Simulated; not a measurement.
## Two states of Li$_{2}$MnO$_{2}$

```xyz
10
Lattice="0.0000 5.7030 0.0000 3.6471 0.0000 0.0000 1.8236 1.4257 -4.6778" Properties=species:S:1:pos:R:3 pbc="T T T"
Li    3.6471    1.4257   -1.9937
Li    3.6471    4.2772   -1.9937
Li    1.8236    2.8515   -2.6841
Li    1.8236    5.7030   -2.6841
Mn    1.8236    0.0000    0.0000
Mn    1.8236    2.8515    0.0000
O     1.8236    1.4257   -1.3304
O     1.8236    4.2772   -1.3304
O     3.6471    2.8515   -3.3474
O     3.6471    5.7030   -3.3474
```

The numbers come from plane-wave PAW DFT: r2SCAN, 500 eV, 4×5×5 Γ-centred k points, fermi-dirac occupations (width 0.1 eV). Nothing was relaxed.

State A: Mn5 up, Mn6 down (collinear spin). State B: Mn5 up, Mn6 up (collinear spin).

Problem. Compare the two self-consistent states.

Solution. State A is lower by 10.3 meV an atom at zero smearing.

| state | free energy (meV/atom) | largest moment in a small sphere (μB) | net moment (μB/cell) | gap on mesh (eV) | pressure (GPa) | largest force (eV/Å) |
| --- | --- | --- | --- | --- | --- | --- |
| A | 0.0 | 3.19 | 0.00 | metal | 3.5 | 0.55 |
| B | 10.4 | 3.18 | 7.47 | metal | 3.9 | 0.47 |

Origin: a known structure type with other elements, at an estimated volume, so it need not be a known compound. Caveats: semilocal functionals often miss the gap of such magnets; the k mesh is coarse if the cell is a metal.

Time and hardware: of two timed runs behind this (inputs of 10 atoms), the shorter needed 2.5 min of wall time and the longer 2.8 min, on 2 threads (processor not recorded). The program was a development build.
